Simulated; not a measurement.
Polymorphs of SiRu, each relaxed with LDA (plane waves, PAW):

A: CsCl type (Pm-3m)
a = 2.893 Å, b = 2.893 Å, c = 2.893 Å, α = 90.00°, β = 90.00°, γ = 90.00°

| atom | site | symmetry | x | y | z |
|---|---|---|---|---|---|
| Si | 1b | m-3m | 0.5000 | 0.5000 | 0.5000 |
| Ru | 1a | m-3m | 0.0000 | 0.0000 | 0.0000 |

B: P2_13
a = 4.664 Å, b = 4.664 Å, c = 4.664 Å, α = 90.00°, β = 90.00°, γ = 90.00°

```tsv
atom	site	symmetry	x	y	z
Si	4a	.3.	0.8380	0.8380	0.8380
Ru	4a	.3.	0.1307	0.1307	0.1307
```

Task: Rank these by energy per atom at 0 K (lowest first), as LDA gives it.

Result: A (+0 meV/atom), B (+10 meV/atom)

Task: Give each one's gap.

Result: A no gap; B 0.22 eV.

Standing as an ambient phase not checked: A. All cells were relaxed under the symmetry of their starts (and spin orders); stability against distortions was not tested throughout. Rows with no word on spin ran without spin polarisation. Scalar-relativistic: spin–orbit coupling is off unless named, which matters more the heavier the elements.

Energies hold the estimated change up to a 700 eV cutoff; steps of a few meV lie near the error of the meshes.

Potentials: the later of the program's two PAW sets.
